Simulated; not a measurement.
The relaxed structure here is a generated cell of AlNi: the first start was made by placing the elements on the sites of a structure type, and the end was not matched to a known phase here, so it may be hypothetical. Known forms of AlNi include space group No. 221.

The end point of a relaxation of AlNi. Calculation: r2SCAN (plane waves to 500 eV, PAW, scalar-relativistic).

```cif
data_Al2Ni2
_chemical_formula_sum 'Al2 Ni2'
_space_group_name_H-M_alt 'P 1'
_space_group_IT_number 1
_cell_length_a 3.06092
_cell_length_b 3.06092
_cell_length_c 5.24243
_cell_angle_alpha 90.000
_cell_angle_beta 90.000
_cell_angle_gamma 90.000
loop_
_space_group_symop_operation_xyz
  'x, y, z'
loop_
_atom_site_label
_atom_site_type_symbol
_atom_site_fract_x
_atom_site_fract_y
_atom_site_fract_z
_atom_site_occupancy
Al1 Al 0.50000 0.00000 0.65997 1
Al2 Al 0.00000 0.50000 0.34003 1
Ni1 Ni 0.50000 0.00000 0.14256 1
Ni2 Ni 0.00000 0.50000 0.85744 1
```

Question: Determine the symmetry and give the standard cell with its independent sites.

Answer: Space group P4/nmm, origin choice 1 (No. 129); a = b = 3.061 Å, c = 5.242 Å, α = β = γ = 90.00°

```tsv
atom	site	symmetry	x	y	z
Al	2c	4mm	0.0000	0.5000	0.3400
Ni	2c	4mm	0.5000	0.0000	0.1426
```

This is the AFLOW prototype AB_tP4_129_c_c (B11, as in TiCu).

Question: Give the shortest distances between elements (the closest pairs, up to four, under 3.6 Å).

Answer: Al–Ni 2.40 Å; Ni–Ni 2.63 Å; Al–Al 2.74 Å.

The volume per atom is 12.28 Å³ and the density is 5.79 g/cm³. The band gap is zero (metallic) and the density of states at the Fermi level is about 0.57 states/eV/atom (0.05 eV Fermi–Dirac broadening, 15×15×9 k-mesh). The magnetic moment comes out as zero (the starting moments vanished).

No spin polarisation in the result: the starting moments vanished. A magnetic state may lie lower.

The run could not lower the symmetry of its start; a shaken copy of this end point relaxes with r2SCAN to Pmmn (No. 59), 0.02 eV/atom lower.
